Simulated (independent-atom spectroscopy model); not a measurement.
Electron backscattering and penetration of BaNdInO₄

Material: BaNdInO₄, density 6.637 g/cm³ (from a DFT-relaxed cell). Monte Carlo simulation with 6000 electron tracks, free-atom Dirac elastic cross sections and the Joy-Luo stopping power; no straggling, secondaries or channelling.

Beam tilt 30° from the normal.

```tsv
beam (keV)	backscatter coefficient	mean exit energy / beam energy	depth holding 99 % of tracks (nm)	median deposition depth (nm)	radius holding 90 % of exits (nm)
10	0.40	0.74	460	130	250
20	0.43	0.75	1400	400	750
50	0.44	0.76	6200	1800	3500
```

Run: 2.1 s of CPU time on 1 thread of Intel(R) Xeon(R) Processor @ 2.60GHz (shared host), peak memory 0.87 GiB.
